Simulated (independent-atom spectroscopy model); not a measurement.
# Angle-resolved photoemission from 3.1 nm Fe on MgO

Model calculation of the angle-resolved photoelectron peak ratio of a uniform film on a substrate, with effective attenuation lengths from TPP-2M inelastic mean free paths (nominal band gaps) corrected for elastic scattering by the single-scattering albedo, Dirac-Hartree-Slater cross sections, magic-angle geometry in the dipole approximation. Angles are from the surface normal. Film Fe (7.5 g/cm³) on MgO (3.58 g/cm³), photon energy 5414.7 eV, peaks Fe 2s (film) and Mg 1s (substrate).

Attenuation lengths: 5.05 nm for the film peak in the film, 4.60 nm for the substrate peak in the film and 7.19 nm in the substrate.

The ratio is R = R∞·[1 − exp(−d/(L_f cos θ))]/exp(−d/(L_s cos θ)), with L_f and L_s the first two lengths and R∞ = 1.003 the ratio of the bulk signals, which holds the third.

```
emission angle (°)  film/substrate ratio
                 0                 0.903
                10                 0.923
                20                 0.986
                30                  1.11
                40                  1.33
                45                  1.51
                50                  1.76
                55                  2.14
```
